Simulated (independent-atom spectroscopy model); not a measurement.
# NaSO₃F: ion backscattering

Material: NaSO₃F, density 2.223 g/cm³ (from a DFT-relaxed cell). Calculated for a thin film: kinematic factor at the mean atomic weight, Rutherford cross section in the laboratory frame with L'Ecuyer screening, area = atoms × cross section. Energy loss, isotope splitting and nuclear resonances are left out, resolution is ideal, and atoms about as light as the ion give no peak.

Conditions: 1 MeV ⁴He ions, scattering angle 170°.

```
energy (keV)  assignment  relative intensity  kinematic factor  cross section (b/sr)
         362           O                68.3            0.3625                 0.296
         428           F                29.9            0.4278                 0.389
         497          Na                46.0            0.4974                 0.598
         608           S               100.0            0.6076                  1.30
```

Question: How do the shares of the listed intensity compare with the atomic fractions?

Answer: S: 41.0 % of the intensity, 16.7 % of the atoms; O: 28.0 % of the intensity, 50.0 % of the atoms; Na: 18.8 % of the intensity, 16.7 % of the atoms; F: 12.3 % of the intensity, 16.7 % of the atoms. The Rutherford cross section grows roughly as Z².
